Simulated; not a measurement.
The relaxed structure here is a generated cell of MoP: the first start was made by a random draw of sites in a space group, and the end was not matched to a known phase here, so it may be hypothetical.

The end point of a relaxation of MoP. Space group I4₁md (No. 109). The numbers are results of PBEsol (plane waves to 420 eV, PAW, scalar-relativistic), not measurements.

```xyz
4
Lattice="-1.5966 1.5966 5.5575 1.5966 -1.5966 5.5575 1.5966 1.5966 -5.5575" Properties=species:S:1:pos:R:3 pbc="T T T"
Mo     1.5966     0.0000     5.0736
Mo     0.0000     0.0000     7.8523
P      1.5966     0.0000     0.4328
P      0.0000     0.0000     3.2116
```

For MoP, the volume per atom comes out as 14.17 Å³, the band gap is no gap (metallic) and the density of states at the Fermi level is about 0.62 states/eV/atom (0.05 eV Fermi–Dirac broadening, 20×20×20 k-mesh). The shortest distances is Mo–P 2.44 Å; Mo–Mo 3.19 Å; P–P 3.19 Å and the k-mesh comes out as 20×20×20.

The calculation was run without spin polarisation, so magnetic order was not tested.

It was reached from a disturbed copy of a P4₂/mmc (No. 131) cell, against which it lies -0.74 eV/atom.
